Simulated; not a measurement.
RbLaTa₂O₇:
```cif
data_LaO7RbTa2
_chemical_formula_sum 'Rb1 La1 Ta2 O7'
_space_group_name_H-M_alt 'P4/mmm'
_space_group_IT_number 123
_space_group_name_Hall '-P 4 2'
_cell_length_a 3.83242
_cell_length_b 3.83242
_cell_length_c 10.99740
_cell_angle_alpha 90.000
_cell_angle_beta 90.000
_cell_angle_gamma 90.000
loop_
_atom_site_label
_atom_site_type_symbol
_atom_site_symmetry_multiplicity
_atom_site_Wyckoff_symbol
_atom_site_fract_x
_atom_site_fract_y
_atom_site_fract_z
_atom_site_occupancy
Rb1 Rb 1 d 0.50000 0.50000 0.50000 1
La1 La 1 c 0.50000 0.50000 0.00000 1
Ta1 Ta 2 g 0.00000 0.00000 0.20467 1
O1 O 1 a 0.00000 0.00000 0.00000 1
O2 O 4 i 0.00000 0.50000 0.16479 1
O3 O 2 g 0.00000 0.00000 0.36663 1
```

Relaxed at zero pressure with DFT-LDA with PAW potentials.

Q: The volume is lowered by 6 % and shape and atoms relax at that volume. What pressure results, and how do the axes share the change?

A: 7.1 GPa; a -1.5 %, b -1.5 %, c -3.1 %; the energy rises by 18 meV/atom.

Q: The gap sampled on the k-mesh is 2.19 eV before. And after?

A: 2.02 eV.

Q: Give the new structure.

A: 
Space group P4/mmm (No. 123); a = 3.775 Å, b = 3.775 Å, c = 10.655 Å, α = 90.00°, β = 90.00°, γ = 90.00°

```tsv
atom	site	symmetry	x	y	z
Rb	1d	4/mmm	0.5000	0.5000	0.5000
La	1c	4/mmm	0.5000	0.5000	0.0000
Ta	2g	4mm	0.0000	0.0000	0.2115
O	1a	4/mmm	0.0000	0.0000	0.0000
O	4i	2mm.	0.0000	0.5000	0.1688
O	2g	4mm	0.0000	0.0000	0.3778
```

The phase is kept; no other phase was compared at this pressure.

The first step of the workflow began from a Materials Project structure, measured or hypothetical; the Crystallography Open Database copy checked does not list it. Whether it is the stable phase at ambient conditions was not checked. The cell was relaxed with LDA under the symmetry of its start. At zero pressure its phonons are real at Γ; those interpolated from a coarse 3 × 3 × 1 q-mesh turn imaginary at some other wavevectors, which alone doesn't settle whether the phase is dynamically unstable. The run is not spin-polarised. Scalar-relativistic: spin–orbit coupling is off unless named, which matters more the heavier the elements.

Potentials: the later of the program's two PAW sets.
